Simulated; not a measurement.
GaSb in space group P6_3mc (No. 186; Ga on 2b, Sb on 2b, Ga on 2a, Sb on 2a) at seven volumes, DFT-PBEsol with PAW potentials, shape and atoms relaxed at each. One row is withheld.

```json
[
 {"V (Å³/atom)": "25.936", "P (GPa)": "6.08"},
 {"V (Å³/atom)": "26.791", "P (GPa)": "?"},
 {"V (Å³/atom)": "27.646", "P (GPa)": "1.68"},
 {"V (Å³/atom)": "28.501", "P (GPa)": "0.00"},
 {"V (Å³/atom)": "29.356", "P (GPa)": "-1.41"},
 {"V (Å³/atom)": "30.211", "P (GPa)": "-2.61"},
 {"V (Å³/atom)": "31.066", "P (GPa)": "-3.62"}
]
```

Q: Fit the shown pressures and predict the withheld one.

A: P = (3/2)B₀(x^(7/2) − x^(5/2))[1 + (3/4)(B′ − 4)(x − 1)] with x = (V₀/V)^(2/3). Least squares on the six rows gives V₀ = 28.501 Å³/atom, B₀ = 51.5 GPa, B′ = 4.75. At V = 26.791, x = 1.0421 and P = 3.69 GPa. The run itself gave 3.69 GPa.

The start of the workflow was typed in or built on a structure type; the Crystallography Open Database copy checked does not list it. It is not the phase usual at ambient conditions (space group No. 216). The cell was relaxed with PBEsol under the symmetry of its start; of distortions, only those at the zone centre were tested. Scalar-relativistic: spin–orbit coupling is off unless named, which matters more the heavier the elements.

Potentials: the earlier of the program's two PAW sets. The files were generated under PBE; for other functionals the program regenerates the frozen cores, and for LDA and PBEsol the local potential too.
